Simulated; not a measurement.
SnPbS$_{2}$:
```
CELL_PARAMETERS angstrom
      2.05793     1.18815     6.72447
     -2.05793     1.18815     6.72447
      0.00000    -2.37629     6.72447
ATOMIC_POSITIONS crystal
  Sn 0.50000 0.50000 0.50000
  Pb 0.00000 0.00000 0.00000
  S  0.24702 0.24702 0.24702
  S  0.75298 0.75298 0.75298
```

Relaxed with PBEsol. Special points in fractions of this cell's reciprocal vectors: Γ (0.000, 0.000, 0.000); T (0.500, 0.500, 0.500); H2 (0.813, 0.187, 0.500); H0 (0.500, -0.187, 0.187); L (0.500, 0.000, 0.000); S0 (0.344, -0.344, 0.000); S2 (0.656, 0.000, 0.344); F (0.500, 0.000, 0.500).

**Question.** List the band energies nearest the Fermi level at these points for DFT-PBEsol with PAW potentials.

**Answer.** In eV from the Fermi level; about four levels below and three above (degenerate sets whole), none deeper than 8.9 eV; points with the same levels are listed once.

```json
[
 {"k": "Γ", "below": "-2.64 -2.64 -2.64 -2.33 -2.33 -0.12", "above": "0.21 1.44 1.44"},
 {"k": "T", "below": "-2.49 -2.49 -1.38 -1.24", "above": "1.79 2.43 2.62 2.62"},
 {"k": "H2", "below": "-3.68 -3.49 -2.22 -1.58", "above": "1.99 2.15 3.27"},
 {"k": "L", "below": "-3.43 -3.28 -2.69 -2.22", "above": "2.42 2.53 3.37"},
 {"k": "S0", "below": "-4.12 -3.25 -2.41 -1.11", "above": "1.33 2.54 3.17"},
 {"k": "F", "below": "-4.02 -2.32 -2.31 -0.13", "above": "0.23 1.44 1.45"}
]
```

Space group R-3m. The workflow started from a Materials Project entry (that database holds measured and hypothetical structures alike); the Crystallography Open Database copy checked does not list it. With Sn and Pb taken as one species the cell has the higher symmetry Fm-3m, so it may be an ordered model of a mixed-site phase. Its standing as an ambient phase is unchecked. The cell was relaxed with PBEsol under the symmetry of its start; of distortions, only those at the zone centre were tested. The k-mesh of this run shows a small gap of about 0.18 eV, so the Fermi level lies inside the gap and its exact place there has no physical meaning. Scalar-relativistic: spin–orbit coupling is off unless named, which matters more the heavier the elements.

Potentials: the later of the program's two PAW sets.
